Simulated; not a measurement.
Rb3AsF6 in space group Fm-3m (No. 225; Rb on 8c, Rb on 4b, As on 4a, F on 24e) at seven volumes, DFT-r²SCAN with PAW potentials, atoms relaxed at each in a fixed cubic cell. One row is withheld.

```json
[
 {"V (Å³/atom)": "18.396", "P (GPa)": "4.33"},
 {"V (Å³/atom)": "19.002", "P (GPa)": "2.60"},
 {"V (Å³/atom)": "19.609", "P (GPa)": "1.17"},
 {"V (Å³/atom)": "20.215", "P (GPa)": "0.00"},
 {"V (Å³/atom)": "20.822", "P (GPa)": "-0.96"},
 {"V (Å³/atom)": "21.428", "P (GPa)": "?"},
 {"V (Å³/atom)": "22.034", "P (GPa)": "-2.38"}
]
```

Task: Fit the shown pressures and predict the withheld one.

Result: P = (3/2)B₀(x^(7/2) − x^(5/2))[1 + (3/4)(B′ − 4)(x − 1)] with x = (V₀/V)^(2/3). Least squares on the six rows gives V₀ = 20.216 Å³/atom, B₀ = 35.2 GPa, B′ = 5.62. At V = 21.428, x = 0.9619 and P = -1.74 GPa. The run itself gave -1.74 GPa.

The workflow started from a Materials Project entry (that database holds measured and hypothetical structures alike); the Crystallography Open Database copy checked does not list it. Whether it is the stable phase at ambient conditions was not checked. The cell was relaxed with r²SCAN under the symmetry of its start; its stability against distortions is not shown here.

Potentials: the later of the program's two PAW sets.
